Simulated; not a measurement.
Monolayer Hf2CF2 (M2XT2 MXene (hcp sites)-type, P-3m1 in the vacuum cell, 5 atoms) under equal strain ε along x and y, atoms relaxed, plane-wave PAW PBE. Strained cells keep size and symmetry, so buckling is not allowed; words on stability below refer to the unstrained layer.

```
ε (%)  tension xx (N/m)
-----  ----------------
-4               -12.71
-2                -6.00
0                  0.00
2                  4.40
4                     ?
```

**Question.** Fit the shown tensions and predict the withheld one.

**Answer.** A parabola gives σ = -0.13 + 257.8ε + (-1444)ε² N/m, whose slope estimates C11 + C12. At ε = 0.04 that is 7.87 N/m. The run itself gave 8.85 N/m.

The layer was typed in or built on a layer type; whether it exists free-standing was not checked. The cell was relaxed with PBE under the symmetry of its start; whether a distortion lowers the energy is not shown. The run is not spin-polarised. Scalar-relativistic: spin–orbit coupling is off unless named, which matters more the heavier the elements.

Potentials: the later of the program's two PAW sets.
